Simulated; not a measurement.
**Question.** Each is relaxed and computed with r²SCAN in a plane-wave PAW code. Which is the only metal?
(A) ZnGeAs2, chalcopyrite
(B) SiGe, Pmma (Si on 2e, Si on 2f, Ge on 2e, Ge on 2f)
(C) GaGeTe, R-3m (Ga on 6c, Ge on 6c, Te on 6c)
(D) Ge2Pt3, Cmcm (Ge on 4b, Ge on 4c, Pt on 4c, Pt on 8f)

**Answer.** D, Ge2Pt3, Cmcm (Ge on 4b, Ge on 4c, Pt on 4c, Pt on 8f). Ge2Pt3: metal; SiGe: gap 0.55 eV (indirect); GaGeTe: gap 0.60 eV (direct); ZnGeAs2: gap 0.60 eV (direct). Typed or built starts, not in the databases checked: SiGe, Pmma (Si on 2e, Si on 2f, Ge on 2e, Ge on 2f). Standing as an ambient phase not checked: Ge2Pt3, Cmcm (Ge on 4b, Ge on 4c, Pt on 4c, Pt on 8f); GaGeTe, R-3m (Ga on 6c, Ge on 6c, Te on 6c); ZnGeAs2, chalcopyrite. Weakly bound layers, chains or molecules computed without a dispersion correction, so cells and soft constants are ill determined: GaGeTe, R-3m (Ga on 6c, Ge on 6c, Te on 6c). All cells were relaxed under the symmetry of their starts (and spin orders); stability against distortions was not tested throughout. Rows with no word on spin ran without spin polarisation. Scalar-relativistic: spin–orbit coupling is off unless named, which matters more the heavier the elements.

Potentials: the later of the program's two PAW sets.
